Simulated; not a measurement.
Consider the following.

YAl2Si2:
Space group P-3m1 (No. 164); a = b = 4.211 Å, c = 6.561 Å, α = β = 90.00°, γ = 120.00°

```
atom  site  symmetry       x       y       z
----  ----  --------  ------  ------  ------
Si      2d       3m.  0.3333  0.6667  0.2599
Al      2d       3m.  0.6667  0.3333  0.3549
Y       1a      -3m.  0.0000  0.0000  0.0000
```

This is the PBE-relaxed structure.

Task: All from PBE (plane waves, PAW), unless another level is named. Give the electronic character.

Result: metallic (no gap).

Task: Predict the density of states at the Fermi level.

Result: 0.35 states/eV per atom (mean over ±0.08 eV).

Task: Next, the formation energy from the elements (no fitted shifts)?

Result: -0.39 eV/atom.

The workflow started from an entry of the Crystallography Open Database (COD). Whether it is the stable phase at ambient conditions was not checked. The cell was relaxed with PBE under the symmetry of its start; its stability against distortions is not shown here. The run is not spin-polarised. The references are the lowest solids computed at this level, not always the standard phases. Spin–orbit coupling is left out wherever it is not named.

Potentials: the later of the program's two PAW sets.
